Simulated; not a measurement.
A starting guess for Te:

```yaml
crystal:
  lattice:
    - [4.45600, 0.00000, 0.00000]
    - [-2.22800, 3.85901, 0.00000]
    - [0.00000, 0.00000, 5.92100]
  atoms:
    - { symbol: Te, position: [0.26360, 0.00000, 0.33333] }
    - { symbol: Te, position: [0.00000, 0.26360, 0.66667] }
    - { symbol: Te, position: [0.73640, 0.73640, 0.00000] }
```

Q: What pressure and largest force component does plane-wave PAW PBE+D3(BJ) find here?

A: -0.1 GPa and 0.31 eV/Å.

Q: Cell and atoms are relaxed under the start's symmetry. What changes?

A: The volume shrinks by 5.0 % and the energy changes by -15 meV/atom; space group P3_121. Structure at the end of this first relaxation, on a coarse k-mesh:
```yaml
crystal:
  lattice:
    - [4.32265, 0.00000, 0.00000]
    - [-2.16132, 3.74352, 0.00000]
    - [0.00000, 0.00000, 5.97439]
  atoms:
    - { symbol: Te, position: [0.28305, 0.00000, 0.33333] }
    - { symbol: Te, position: [0.00000, 0.28305, 0.66667] }
    - { symbol: Te, position: [0.71695, 0.71695, 0.00000] }
```

Symmetry was held in the PBE+D3(BJ) relaxation. Spin–orbit coupling is left out wherever it is not named.

Potentials: the later of the program's two PAW sets.
